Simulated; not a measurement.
**Relaxation of AcTl2 (MoSi2-type structure), step by step**

Method: PBEsol, scalar-relativistic; no spin polarisation; PAW, 600 eV, Γ-centred 6×6×6 mesh, 0.05 eV Gaussian smearing; PAW files: the program's generated set soft_2.

The structure was built from a prototype; whether the compound forms in it isn't claimed.

```yaml
crystal:
  lattice:
    - [-2.1960413253, 2.1960413253, 5.374904289]
    - [2.1960413253, -2.1960413253, 5.374904289]
    - [2.1960413253, 2.1960413253, -5.374904289]
  atoms:
    - { symbol: Ac, position: [0.0, 0.0, 0.0] }
    - { symbol: Tl, position: [0.3353, 0.3353, 0.0] }
    - { symbol: Tl, position: [0.6647, 0.6647, 0.0] }
basis:
  ecutwfc: 600
  ecutrho_ratio: 5
kpoints:
  mp_grid: { grid: [6, 6, 6] }
hamiltonian:
  xc: pbesol
scf:
  occupations: { method: gaussian, width: 0.05 }
output:
  forces: true
  stress: true
  eigenvalues: true
relax:
  f_tol: 0.04
  max_steps: 40
  cell: { stress_tol: 0.4, fix: [volume] }
```

Launched as:
```sh
dft run input.yaml --threads 4 --pin off --max-ram 4096MiB --backend cpu --events-out ev --progress --plain --runs-dir out
```

Positions (Å) and forces (eV/Å) at the first step:

```xyz
3
Lattice="-2.196 2.196 5.375 2.196 -2.196 5.375 2.196 2.196 -5.375" Properties=species:S:1:pos:R:3:forces:R:3 pbc="T T T"
Ac    0.000    0.000    0.000    0.000    0.000    0.000
Tl    0.000    0.000    3.604    0.000    0.000   -0.346
Tl    0.000    0.000    7.145    0.000    0.000    0.346
```

Q: Where does the relaxation end?

A: After 8 further evaluations the energy is 51.7 meV/atom lower and the largest force component 0.040 eV/Å; space group I4/mmm. The volume was held, and the pressure there is -3.8 GPa, so this isn't the equilibrium cell.
```xyz
3
Lattice="-2.024 2.024 6.330 2.024 -2.024 6.330 2.024 2.024 -6.330" Properties=species:S:1:pos:R:3 pbc="T T T"
Ac    0.000    0.000    0.000
Tl    0.000    0.000    4.081
Tl    0.000    0.000    8.580
```

The course:

| step | E − E(end) (meV/atom) | largest force component (eV/Å) | P (GPa) | a (Å) | b (Å) | c (Å) | accepted |
| --- | --- | --- | --- | --- | --- | --- | --- |
| 1 | 51.70 | 0.346 | -2.27 | 6.208 | 6.208 | 6.208 | yes |
| 2 | 41.02 | 0.099 | -2.31 | 6.195 | 6.195 | 6.195 | yes |
| 3 | 38.98 | 0.011 | -2.35 | 6.219 | 6.219 | 6.219 | yes |
| 4 | 33.33 | 0.055 | -2.62 | 6.317 | 6.317 | 6.317 | yes |
| 5 | 26.99 | 0.158 | -2.95 | 6.467 | 6.467 | 6.467 | yes |
| 6 | 19.18 | 0.172 | -3.36 | 6.583 | 6.583 | 6.583 | yes |
| 7 | 0.97 | 0.077 | -3.79 | 6.801 | 6.801 | 6.801 | yes |
| 8 | 0.22 | 0.040 | -3.83 | 6.947 | 6.947 | 6.947 | yes |
| 9 | 0.00 | 0.040 | -3.81 | 6.947 | 6.947 | 6.947 | yes |

Late in the path the plane-wave basis is renewed for the changed cell, which shifts energy and pressure at the same geometry (Pulay error), so rows before the renewal hold an offset.

Step 3 in full:

```xyz
3
Lattice="-2.193 2.193 5.391 2.193 -2.193 5.391 2.193 2.193 -5.391" Properties=species:S:1:pos:R:3:forces:R:3 pbc="T T T"
Ac    0.000    0.000    0.000    0.000    0.000    0.000
Tl    0.000    0.000    3.511    0.000    0.000   -0.011
Tl    0.000    0.000    7.271    0.000    0.000    0.011
```

It took about 4 core-minutes on a shared host.

These numbers lack spin–orbit coupling. The k-mesh is coarse, so small energy differences aren't converged.
